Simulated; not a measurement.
Here is the system:

Zr3O:
```
Zr3O
1.0
    2.82856     1.63307     5.19339
   -2.82856     1.63307     5.19339
    0.00000    -3.26614     5.19339
Zr O
6 2
Direct
  0.59192   0.90808   0.25000
  0.40808   0.09192   0.75000
  0.25000   0.59192   0.90808
  0.75000   0.40808   0.09192
  0.90808   0.25000   0.59192
  0.09192   0.75000   0.40808
  0.00000   0.00000   0.00000
  0.50000   0.50000   0.50000
```

This is the r²SCAN-relaxed structure.

Q: All from DFT-r²SCAN with PAW potentials, unless another level is named. Predict the electronic character.

A: metallic (no gap).

Q: Next, the density of states at the Fermi level?

A: 0.34 states/eV per atom (mean over ±0.08 eV).

Q: And the formation energy from the elements (no fitted shifts)?

A: -1.52 eV/atom.

Space group R-3c. The first step of the workflow began from a Materials Project structure, measured or hypothetical; the Crystallography Open Database files this formula in space group No. 167, but the cells were not matched. Whether it is the stable phase at ambient conditions was not checked. The r²SCAN relaxation kept the symmetry of its start; whether a distortion lowers the energy is not shown. The run is not spin-polarised. The references are the lowest solids computed at this level, not always the standard phases (solids in place of the gases). Scalar-relativistic: spin–orbit coupling is off unless named, which matters more the heavier the elements.

Potentials: the earlier of the program's two PAW sets.
